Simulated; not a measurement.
# The In–Si–B system

Level of theory: DFT PBE, scalar-relativistic, plane waves, PAW. Settings: cutoff 420 eV, Γ-centred meshes spaced at most about 0.3 Å⁻¹, and about 0.25 Å⁻¹ or finer for metals (2π included), Gaussian smearing. No spin polarisation.

The zero of energy is the elements' standard structures at the same level; no fitted shifts are applied.

These are static total energies at zero pressure. No dispersion correction is applied, so the spacing and binding between layers, chains or molecules are poorly described (InB5 P6/mmm). Kohn–Sham gaps at this level usually fall short of measured ones.

Database cells and invented structures were relaxed alike (other known phases may be missing); the table has the lowest at each composition. The Crystallography Open Database lists cells of SiB6 in space groups or compositions that no row was matched to. With those missing, distances from the hull are lower bounds, and a phase on this hull needn't be on the true one. Materials Project cells can be hypothetical. The lowest database cells of In (-0.002) and Si (-0.001) lie slightly below the reference, and the hull starts from those values.

```
  phase  lowest structure                                                       reached from  V (Å³/atom)  ΔE_f (eV/atom)  above hull (eV/atom, at least)  gap on mesh (eV)
   Si7B   P-43m (No. 215)                                                 Si7Ge type (P-43m)         18.2           0.110                           0.117              0.00
   In3B    R-3c (No. 167)                                                   AlF3 type (R-3c)         21.5           0.493                           0.494              0.00
   Si3B     Pmmn (No. 59)                                                   YAu3 type (Pmmn)         16.2           0.160                           0.174              0.00
   In2B  P3_121 (No. 152)                                               quartz type (P3_121)         24.1           0.776                           0.777              0.00
   Si2B   P-3m1 (No. 164)                                    close-packed layers stacked ABC         11.9           0.349                           0.367              0.00
  In3B2   P-3m1 (No. 164)                                    A-type sesquioxide type (P-3m1)         18.2           0.831                           0.832              0.00
  Si3B2   P-3m1 (No. 164)                                                Ga3Ni2 type (P-3m1)         12.2           0.499                           0.521              0.00
    InB     Pnma (No. 62)                                                    MnP type (Pnma)         17.7           0.398                           0.399              0.00
    SiB      P2_1 (No. 4)                 a relaxed cell, shaken at random and relaxed again         11.8           0.248                           0.275              0.00
  Si3B4   P-43m (No. 215)                                                3-, 4-connected net         16.2           0.693                           0.724              0.00
  In2B3    R-3m (No. 166)                                            tetradymite type (R-3m)         13.1           0.813                           0.814              0.00
  Si2B3   P-3m1 (No. 164)                                a cell proposed by chemical analogy          9.5           0.305                           0.338              0.00
   InB2     C2/m (No. 12)                 a relaxed cell, shaken at random and relaxed again         14.1           0.515                           0.516              0.00
   SiB2     R3m (No. 160)                                a cell proposed by chemical analogy         10.7           0.413                           0.449              0.00
  Si2B5  P6/mmm (No. 191)                                                        random cell         12.3           1.037                           1.076              0.00
   InB3     R-3 (No. 148)                                                   ScCl3 type (R-3)         13.8           0.340                           0.341              0.00
   SiB3     Imma (No. 74)                                           a Materials Project cell         10.3          -0.040                           0.000              1.43
   SiB4   Im-3m (No. 229)  CrGa4 type (Im-3m) distorted into a subgroup, changed on relaxing          9.4           1.408                           1.440              0.00
   InB5  P6/mmm (No. 191)                                                        random cell         10.0           0.731                           0.731              0.00
   SiB5   P-6m2 (No. 187)                                                 Li5Mg type (P-6m2)          7.8           0.449                           0.476              0.00
   SiB6     R3m (No. 160)                 a relaxed cell, shaken at random and relaxed again         10.6           0.303                           0.327              0.00
InSi2B3   P-3m1 (No. 164)                                                        random cell         15.3           0.324                           0.352              0.00
```

On the hull of the phases computed: SiB3.

Si7B in this cell would release 117 meV/atom by parting into 83.3 % Si + 16.7 % SiB3 (shares of atoms). Si3B in this cell would release 174 meV/atom by parting into 66.7 % Si + 33.3 % SiB3 (shares of atoms). SiB in this cell would release 275 meV/atom by parting into 33.3 % Si + 66.7 % SiB3 (shares of atoms). Some types were kept out of the candidates beforehand, so the set may lack a known form.
